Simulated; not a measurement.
ZnSnP2:
```cif
data_P4Sn2Zn2
_chemical_formula_sum 'Zn2 Sn2 P4'
_space_group_name_H-M_alt 'P 1'
_space_group_IT_number 1
_cell_length_a 6.84025
_cell_length_b 6.84025
_cell_length_c 6.84025
_cell_angle_alpha 131.935
_cell_angle_beta 131.935
_cell_angle_gamma 70.332
loop_
_space_group_symop_operation_xyz
  'x, y, z'
loop_
_atom_site_label
_atom_site_type_symbol
_atom_site_fract_x
_atom_site_fract_y
_atom_site_fract_z
_atom_site_occupancy
Zn1 Zn 0.75000 0.25000 0.50000 1
Zn2 Zn 0.00000 0.00000 0.00000 1
Sn1 Sn 0.25000 0.75000 0.50000 1
Sn2 Sn 0.50000 0.50000 0.00000 1
P1 P 0.09900 0.12500 0.47400 1
P2 P 0.65100 0.62500 0.52600 1
P3 P 0.37500 0.90100 0.02600 1
P4 P 0.87500 0.34900 0.97400 1
```

Relaxed with LDA.

Decompose the optical modes at the zone centre into irreducible representations, and say which are infrared and Raman allowed.

Point group -42m: Γ_opt = A1 + 2A2 + 3B1 + 3B2 + 6E. Infrared: B2, E. Raman: A1, B1, B2, E.

Assign frequencies (DFPT, DFT-LDA with PAW potentials; without the LO–TO term).

E 81, B2 100, B1 104, E 114, E 178, B1 205, A2 306, A1 307, E 324, B2 325, E 331, E 334, A2 337, B1 356, B2 358 cm⁻¹.

Subscripts of B labels follow the axes of the standard setting.

Space group I-42d (chalcopyrite). Symmetry was held in the LDA relaxation. Spin–orbit coupling is left out wherever it is not named.

Potentials: the later of the program's two PAW sets.
